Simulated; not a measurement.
K₂S:
```cif
data_K2S
_chemical_formula_sum 'K2 S1'
_space_group_name_H-M_alt 'P 1'
_space_group_IT_number 1
_cell_length_a 5.23707
_cell_length_b 5.23707
_cell_length_c 5.23707
_cell_angle_alpha 60.000
_cell_angle_beta 60.000
_cell_angle_gamma 60.000
loop_
_space_group_symop_operation_xyz
  'x, y, z'
loop_
_atom_site_label
_atom_site_type_symbol
_atom_site_fract_x
_atom_site_fract_y
_atom_site_fract_z
_atom_site_occupancy
K1 K 0.75000 0.75000 0.75000 1
K2 K 0.25000 0.25000 0.25000 1
S1 S 0.00000 0.00000 0.00000 1
```

Relaxed with r²SCAN. r²SCAN in a plane-wave PAW code gives a gap of 2.75 eV.

Question: What gap does HSE06 give on the same cell (PAW)?

Answer: 3.31 eV, 0.56 eV more. The hybrid was solved on a coarser mesh and at special points; its gap is the smallest among all of these.

| k | v1 r²SCAN | c1 r²SCAN | v1 HSE06 | c1 HSE06 |
|---|---|---|---|---|
| Γ | -0.20 | 2.75 | -0.19 | 3.31 |
| X | 0.00 | 3.71 | (withheld) | (withheld) |
| L | -0.07 | 4.95 | (withheld) | (withheld) |
| W | -0.02 | 3.93 | (withheld) | (withheld) |
| K | -0.01 | 3.94 | (withheld) | (withheld) |

Question: Top valence (v1) and lowest conduction level (c1) in eV from each method's valence maximum (which need not be a listed point): supply the withheld HSE06 values.

Answer: 
- X, v1 HSE06: 0.00
- X, c1 HSE06: 4.45
- W, v1 HSE06: -0.02
- W, c1 HSE06: 4.68
- L, v1 HSE06: -0.06
- L, c1 HSE06: 5.73
- K, v1 HSE06: -0.01
- K, c1 HSE06: 4.69

Cost on shared cores: the r²SCAN run (SCF on a 7×7×7 mesh, then bands and DOS) very roughly 23 core-seconds, the HSE06 run (SCF on 5×5×5, then a few points) around 2.7 core-minutes (rough); the tasks are unlike.

Space group Fm-3m (anti-fluorite). Symmetry was held in the r²SCAN relaxation; of distortions, only those at the zone centre were tested.

Potentials: the later of the program's two PAW sets.
